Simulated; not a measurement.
Relaxation of CmC (WC-type structure), step by step

Method: PBEsol, scalar-relativistic; collinear spin; PAW, 420 eV, Γ-centred 6×6×6 mesh, 0.05 eV Gaussian smearing; PAW files: the program's generated set soft_2.

The structure was built from a prototype; whether the compound forms in it isn't claimed.

```yaml
crystal:
  lattice:
    - [3.5384864436, 1.0e-10, 0.0]
    - [-1.7692432219, 3.0644191511, 0.0]
    - [0.0, 0.0, 3.2070126447]
  atoms:
    - { symbol: Cm, position: [0.0, 0.0, 0.0], spin: 6.91 }
    - { symbol: C, position: [0.6666666667, 0.3333333333, 0.5] }
basis:
  ecutwfc: 420
  ecutrho_ratio: 4
kpoints:
  mp_grid: { grid: [6, 6, 6] }
hamiltonian:
  xc: pbesol
scf:
  occupations: { method: gaussian, width: 0.05 }
output:
  forces: true
  stress: true
  eigenvalues: true
  populations: true
magnetization:
  spin_polarized: true
relax:
  f_tol: 0.04
  max_steps: 40
  cell: { stress_tol: 0.4, fix: [volume] }
```

Launched as:
```sh
dft run input.yaml --threads 4 --pin off --max-ram 8192MiB --backend cpu --events-out ev --progress --plain --runs-dir out
```

Positions (Å) and forces (eV/Å) at the first step:

```xyz
2
Lattice="3.538 0.000 0.000 -1.769 3.064 0.000 0.000 0.000 3.207" Properties=species:S:1:pos:R:3:forces:R:3 pbc="T T T"
Cm    0.000    0.000    0.000    0.000    0.000    0.000
C     1.769    1.021    1.604    0.000    0.000    0.000
```

Where does the relaxation end?

After 3 further evaluations the energy is 0.1 meV/atom lower and the largest force component 0.000 eV/Å; space group P-6m2. The volume was held, and the pressure there is -10.5 GPa, so this isn't the equilibrium cell.
```xyz
2
Lattice="3.535 0.000 0.000 -1.768 3.061 0.000 0.000 0.000 3.213" Properties=species:S:1:pos:R:3 pbc="T T T"
Cm    0.000    0.000    0.000
C     1.768    1.020    1.607
```

The course:

```
step  E − E(end) (meV/atom)  largest force component (eV/Å)  P (GPa)  a (Å)  b (Å)  c (Å)  accepted
   1                   0.09                           0.000   -10.49  3.538  3.538  3.207       yes
   2                   0.35                           0.000   -10.55  3.527  3.527  3.228        no
   3                   0.02                           0.000   -10.50  3.535  3.535  3.213       yes
   4                   0.00                           0.000   -10.50  3.535  3.535  3.213       yes
```

Late in the path the plane-wave basis is renewed for the changed cell, which shifts energy and pressure at the same geometry (Pulay error), so rows before the renewal hold an offset.

Step 2 in full:

```xyz
2
Lattice="3.527 0.000 0.000 -1.763 3.054 0.000 0.000 0.000 3.228" Properties=species:S:1:pos:R:3:forces:R:3 pbc="T T T"
Cm    0.000    0.000    0.000    0.000    0.000    0.000
C     1.763    1.018    1.614    0.000    0.000    0.000
```

Run time: 8.9 s on 4 threads of Intel(R) Xeon(R) Platinum 8259CL CPU @ 2.50GHz (Skylake/Cascade Lake), on a shared host, peak memory 0.42 GiB.

Without a U the 5f levels of Cm lie too near the Fermi level, so their share of the states there, and what hangs on it, is overstated. No spin–orbit coupling, a notable omission for heavy elements. No antiparallel order was tried. The k-mesh is coarse, so small energy differences aren't converged.
